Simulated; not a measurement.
BaMg2Sb2 in space group P-3m1 (No. 164; Mg on 2d, Sb on 2d, Ba on 1a), PBE in a plane-wave PAW code. The conduction-band minimum lies at M, with 3 equivalent valleys. Second derivatives d²E/dk² of the lowest band at one valley (eV·Å²), along Cartesian directions:

```csv
direction,d²E/dk²
[100],56.51
[010],7.959
[001],5.622
[110],32.26
[101],31.09
[011],5.237
```

Task: Find the principal effective masses, the density-of-states mass and the conductivity mass.

Result: Off-diagonal terms follow from H_xy = H[110] − (H_xx + H_yy)/2, and m*/mₑ = 7.620 eV·Å² over each eigenvalue: 0.13, 0.87, 1.6. One valley's DOS mass (m₁m₂m₃)^(1/3) = 0.57, conductivity mass 3/(Σ 1/mᵢ) = 0.33 mₑ.

Task: What effective density of states Nc follows at 300 K for parabolic valleys?

Result: Nc = 2.509e19 × 3 × (0.57)^(3/2) ≈ 3.2e19 cm⁻³.

The workflow started from an entry of the Crystallography Open Database (COD). Its standing as an ambient phase is unchecked. Symmetry was held in the PBE relaxation; whether a distortion lowers the energy is not shown. Spin–orbit coupling is left out wherever it is not named.

Potentials: the later of the program's two PAW sets.

Edges and masses are those of Kohn–Sham bands, whose gap is no quasiparticle gap.
